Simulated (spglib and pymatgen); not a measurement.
Space group Fm-3m (No. 225); a = b = c = 7.266 Å, α = β = γ = 90.00°

```json
[
 {"atom": "Na", "site": "8c", "symmetry": "-43m", "x": "0.2500", "y": "0.2500", "z": "0.2500"},
 {"atom": "Te", "site": "4a", "symmetry": "m-3m", "x": "0.0000", "y": "0.0000", "z": "0.0000"}
]
```

**Question.** List all atoms of the conventional cell.

**Answer.** 12 atoms, in fractional coordinates:

| atom | x | y | z |
|---|---|---|---|
| Na | 0.2500 | 0.2500 | 0.2500 |
| Na | 0.2500 | 0.2500 | 0.7500 |
| Na | 0.2500 | 0.7500 | 0.2500 |
| Na | 0.2500 | 0.7500 | 0.7500 |
| Na | 0.7500 | 0.2500 | 0.2500 |
| Na | 0.7500 | 0.2500 | 0.7500 |
| Na | 0.7500 | 0.7500 | 0.2500 |
| Na | 0.7500 | 0.7500 | 0.7500 |
| Te | 0.0000 | 0.0000 | 0.0000 |
| Te | 0.0000 | 0.5000 | 0.5000 |
| Te | 0.5000 | 0.0000 | 0.5000 |
| Te | 0.5000 | 0.5000 | 0.0000 |

Coordinates from mp-2784 of the Materials Project (computed, not measured). Worked out with spglib and pymatgen to 0.01 Å.
